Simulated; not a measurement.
The relaxed structure here is a generated cell of Ru: the first start was made by placing the elements on the sites of a structure type, and the end was not matched to a known phase here, so it may be hypothetical. Known forms of Ru include space group No. 194.

The end point of a relaxation of Ru. Space group Im-3m (No. 229), bcc (W type). Level of theory: PBEsol (plane waves to 420 eV, PAW, scalar-relativistic).

```cif
data_Ru2
_chemical_formula_sum 'Ru2'
_space_group_name_H-M_alt 'Im-3m'
_space_group_IT_number 229
_space_group_name_Hall '-I 4 2 3'
_cell_length_a 3.01829
_cell_length_b 3.01829
_cell_length_c 3.01829
_cell_angle_alpha 90.000
_cell_angle_beta 90.000
_cell_angle_gamma 90.000
loop_
_atom_site_label
_atom_site_type_symbol
_atom_site_symmetry_multiplicity
_atom_site_Wyckoff_symbol
_atom_site_fract_x
_atom_site_fract_y
_atom_site_fract_z
_atom_site_occupancy
Ru1 Ru 2 a 0.00000 0.00000 0.00000 1
```
(The calculation used a cell of 1 atom; values per cell refer to that cell.)

```yaml
volume_per_atom: 13.75 Å³
band_gap: zero (metallic)
Density of states at the Fermi level: about 1.9 states/eV/atom (0.05 eV Fermi–Dirac broadening, 22×22×22 k-mesh)
shortest_distances: Ru–Ru 2.61 Å
k-mesh: 22×22×22
```

The run was not spin-polarised, so it doesn't test whether this structure is magnetic.

The run could not lose the symmetry of its start, so the end can be a saddle point.
